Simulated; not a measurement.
All numbers below come from DFT PBE, scalar-relativistic, plane waves, PAW. Settings: cutoff 420 eV, Γ-centred meshes spaced at most about 0.3 Å⁻¹, and about 0.25 Å⁻¹ or finer for metals (2π included), Gaussian smearing. No spin polarisation.

Temperature and zero-point effects are left out.

Two relaxed structures of LiYP:

A. Space group P-6m2 (No. 187), hexagonal, a = 4.277 Å, c = 5.275 Å. Li is surrounded by 3 P at 2.47 Å and 6 Y at 3.61 Å; Y has 2 P at 2.64 Å and 6 Li at 3.61 Å; P is surrounded by 3 Li at 2.47 Å and 2 Y at 2.64 Å.

B. Space group P-6m2 (No. 187), hexagonal, a = 4.027 Å, c = 3.871 Å. Around Li lie 3 P at 2.33 Å and 6 Y at 3.03 Å; Y is surrounded by 6 P at 3.03 Å, 6 Li at 3.03 Å and 8 Y at 3.87–4.03 Å; P is surrounded by 3 Li at 2.33 Å and 6 Y at 3.03 Å.

Question: Which form is favoured at zero pressure, and by what margin per atom?

Answer: B is lower, by 0.73 eV/atom. A has space group P-6m2 (No. 187), 27.9 Å³/atom and no gap on its mesh; B has space group P-6m2 (No. 187), 18.1 Å³/atom and no gap. Counting P atoms around Li and Y (those within 1.25 times the shortest such distance or 1.15 times the sum of covalent radii, 1.27 where that leaves under three), A has Li 3, Y 2 and B has Li 3, Y 6. The denser one is the lower, and pressure would at first widen the difference. Origin: A, invented; B, invented, then shaken at random and relaxed again. Shaken at random and relaxed again, A falls into B, 0.73 eV/atom lower, so it is a saddle point or a shallow minimum.

Cells without such a test can be saddle points.
